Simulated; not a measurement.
Ga (space group P2_1/m)

```
Ga
1.0
    2.77331     0.00000     0.00000
    0.00000     3.28277     0.00000
   -1.37949     0.00000     3.94195
Ga
2
Direct
  0.86447   0.25000   0.23062
  0.13553   0.75000   0.76938
```

Equation-of-state scan: isotropic scaling of the cell above, V₀ being its volume. The atoms relax within the cell's symmetry.

Computed with PBEsol (plane waves to 420 eV, PAW, scalar-relativistic). k mesh 18×14×12 (Γ-centred), Fermi-Dirac smearing 0.05 eV. Energies are smeared free energies. Stress and pressure are positive under compression. With the shape held, the modulus is that of even scaling; a crystal free to change shape is softer. Ga was relaxed with its symmetry unable to fall. This structure of Ga comes from the Materials Project and wasn't matched to a measured cell, so whether it has been observed is unchecked. ΔE is measured from the relaxed starting cell.

| V (Å³/atom) | ΔE (eV/atom) | P (GPa) |
|---|---|---|
| 15.073 | 0.124 | 16.5 |
| 15.791 | 0.064 | 10.8 |
| 16.508 | 0.026 | 6.3 |
| 17.226 | 0.006 | 2.8 |
| 17.944 | 0.000 | 0.0 |
| 18.662 | 0.005 | -2.2 |
| 19.380 | 0.019 | -3.9 |
| 20.097 | 0.039 | -5.2 |
| 20.815 | 0.065 | -6.2 |

Derived quantities:

Pressure at the smallest volume: 16.5 GPa
Energy cost of the largest compression: 124 meV/atom
Energy cost of the largest expansion: 65 meV/atom
Bulk modulus at fixed cell shape B₀ (third-order Birch-Murnaghan fit): 60.9 GPa
Pressure derivative B₀′ (fit): 5.1
Equilibrium volume of the fit: 17.94 Å³/atom
Pressure for 5 % compression (fit): 3.6 GPa

(A scan under strain: stresses follow from slopes of the energy per volume, elastic moduli from its curvatures.)
